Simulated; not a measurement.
Relaxed MgSe (rock salt):

```
MgSe
1.0
    0.00000     5.47223     5.47223
    2.73611     0.00000     2.73611
    2.73611     2.73611     0.00000
Se Mg
2 2
Cartesian
  0.00000   0.00000   0.00000
  2.73611   5.47223   2.73611
  2.73611   2.73611   2.73611
  2.73611   5.47223   5.47223
```

A phonon eigenvector at L = (0.5, 0.0, 0.0) is frozen into this cell: atom i moves by Q times the vector below, so Q is the largest atomic displacement, in Å. The cell is held. (q is in reciprocal vectors of the primitive cell; the cell shown is doubled to hold the pattern.)

```tsv
atom	x	y	z
Se1	-0.577	0.577	0.577
Se2	0.577	-0.577	-0.577
```

Atoms not listed stay in place.

The numbers are results of r2SCAN (plane waves to 500 eV, PAW, scalar-relativistic), not measurements. k mesh 5×10×10 (Γ-centred), Fermi-Dirac smearing 0.05 eV. E stands for the smeared free energy. MgSe was relaxed with its symmetry unable to fall. The zero of ΔE is the undisplaced structure.

| Q (Å) | ΔE (meV/cell) |
|---|---|
| -0.280 | 732 |
| -0.187 | 324 |
| -0.093 | 81 |
| 0.000 | 0 |
| 0.093 | 81 |
| 0.187 | 324 |
| 0.280 | 732 |

Problem. Which DFPT wavenumber at L = (0.5, 0.0, 0.0) belongs to this mode?
A. 102 cm⁻¹
B. 333 cm⁻¹
C. 179 cm⁻¹

Solution. C, 179 cm⁻¹. The curvature of the scan gives 179 cm⁻¹

(For displaced atoms, the force is minus the slope of the energy, and its curvature is a force constant, which sets phonon frequencies.)
